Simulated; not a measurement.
An input:

Input:
```yaml
crystal:
  lattice:
    - [2.978743027, 0.0, 0.0]
    - [0.0, 2.978743027, 0.0]
    - [0.0, 0.0, 3.1246746165]
  atoms:
    - { symbol: Ga, position: [0.5, 0.5, 0.5] }
    - { symbol: Ir, position: [0.0, 0.0, 0.0] }
kpoints:
  mp_grid: { grid: [10, 10, 10] }
  band_path:
    path:
      - [[0.0, 0.0, 0.0], [0.0, 0.5, 0.0], [0.5, 0.5, 0.0], [0.0, 0.0, 0.0], [0.0, 0.0, 0.5], [0.0, 0.5, 0.5], [0.5, 0.5, 0.5], [0.0, 0.0, 0.5]]  # Γ-X-M-Γ-Z-R-A-Z
      - [[0.0, 0.5, 0.0], [0.0, 0.5, 0.5]]  # X-R
      - [[0.5, 0.5, 0.0], [0.5, 0.5, 0.5]]  # M-A
    npoints: 8
basis: { ecutwfc: 600 }
hamiltonian:
  xc: r2scan
  pseudopotentials: { paw: { folder: ./paw }, kind: paw_fr }
magnetization: { noncollinear: true, spin_orbit: true }
scf:
  n_extra_bands: 12
  convergence: { dr2_threshold: 0.0000000001 }
  occupations: { method: gaussian, width: 0.05 }
output: { eigenvalues: true }
```

Problem. How many symmetry operations and irreducible k-points will the run report?

Solution. 16 operations, 126 of 1000 k-points.

Problem. With a cutoff of 600 eV, how many plane waves at Γ?

Solution. 929.

It took roughly 110 core-seconds on shared server cores.

Space group P4/mmm (nearly CsCl type). A made-up cell: these elements were put on the sites of a structure type; the Crystallography Open Database files this formula in space group No. 221, but the cells were not matched. Its standing as an ambient phase is unchecked. The cell lies within 0.15 Å of space group Pm-3m (CsCl type), but c stays clearly longer than a. The cell was relaxed with r²SCAN under the symmetry of its start; whether a distortion lowers the energy is not shown. No spin polarisation was allowed.

Potentials: the earlier of the program's two PAW sets. The files were generated under PBE; for other functionals the program regenerates the frozen cores, and for LDA and PBEsol the local potential too.

The program is a plane-wave DFT code.
